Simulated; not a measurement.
Consider the following.

CdSiP$_{2}$:
Space group I-42d (No. 122); a = 5.694 Å, b = 5.694 Å, c = 10.481 Å, α = 90.00°, β = 90.00°, γ = 90.00°

| atom | site | symmetry | x | y | z |
|---|---|---|---|---|---|
| Cd | 4a | -4.. | 0.0000 | 0.0000 | 0.0000 |
| Si | 4b | -4.. | 0.0000 | 0.0000 | 0.5000 |
| P | 8d | .2. | 0.2500 | 0.2038 | 0.3750 |
(The calculation used a cell of 8 atoms; values per cell refer to that cell.)

This is the r²SCAN-relaxed structure.

Q: All from r²SCAN (plane waves, PAW), unless another level is named. Estimate the largest static χ(2) component.

A: 150 pm/V.

Q: Predict the Born charges (a third of the trace).

A: Cd +2.01, Si +2.34, P -2.18 e.

Q: And the static dielectric constant ε0 (ions relaxed, cell fixed)?

A: 12.3 (xx = yy), 11.8 (zz).

Q: And the electronic dielectric constant ε∞ (DFPT)?

A: 9.71 (xx = yy), 9.42 (zz).

Symmetry was held in the r²SCAN relaxation. Scalar-relativistic: spin–orbit coupling is off unless named, which matters more the heavier the elements.

Potentials: the later of the program's two PAW sets.
